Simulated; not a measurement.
MgSe:
```xyz
2
Lattice="0.0000 2.7361 2.7361 2.7361 0.0000 2.7361 2.7361 2.7361 0.0000" Properties=species:S:1:pos:R:3 pbc="T T T"
Se     0.0000     0.0000     0.0000
Mg     2.7361     2.7361     2.7361
```

x, y and z are the axes in which the lattice vectors are written.

Task: Give the high-frequency dielectric tensor and the Born effective charge tensors of the independent atoms from DFPT, r²SCAN (plane waves, PAW).

Result: 
ε∞:
```
5.76  0.00  0.00
0.00  5.76  0.00
0.00  0.00  5.76
```
Z* of atom 1 (Se), rows: field, columns: displacement, in e:
```
-2.42   0.00   0.00
 0.00  -2.42   0.00
 0.00   0.00  -2.42
```
Z* of atom 2 (Mg), rows: field, columns: displacement, in e:
```
2.42  0.00  0.00
0.00  2.42  0.00
0.00  0.00  2.42
```

Static charges for comparison (Bader): Se1 -1.69, Mg2 +1.69 e. Born charges measure polarisation by displacement and can exceed these by far.

Space group Fm-3m (rock salt). The r²SCAN relaxation kept the symmetry of its start. Spin–orbit coupling is left out wherever it is not named.

Potentials: the later of the program's two PAW sets.
